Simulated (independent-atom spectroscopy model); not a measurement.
# BaCaPrBiO₆: microprobe k-ratios

Material: BaCaPrBiO₆, density 6.304 g/cm³ (from a DFT-relaxed cell). k-ratios are calculated against notional pure-element standards by Monte Carlo with 8000 tracks; absorption is included, secondary fluorescence is not, and H to Be give no line. Absorption of lines under 1 keV comes from tables that are poor there, so their k-ratios are uncertain by tens of per cent; lines near an edge of the matrix are ill-defined too.

Beam 20 keV at normal incidence, take-off angle 40°.

| line | mass share (%) | k-ratio | k / mass fraction | escaping fraction | mean depth (nm) |
| --- | --- | --- | --- | --- | --- |
| Ba Lα | 22.0 | 0.186 | 0.84 | 0.81 | 400 |
| Ca Kα | 6.4 | 0.0608 | 0.95 | 0.75 | 420 |
| Pr Lα | 22.6 | 0.202 | 0.89 | 0.86 | 390 |
| Bi Mα | 33.5 | 0.274 | 0.82 | 0.65 | 440 |
| O Kα | 15.4 | 0.0596 | 0.39 | 0.16 | 490 |

Run: 1.1 s of CPU time on 1 thread of Intel(R) Xeon(R) Processor @ 2.60GHz (shared host), peak memory 0.87 GiB. The time includes the standards where they had not yet been cached.
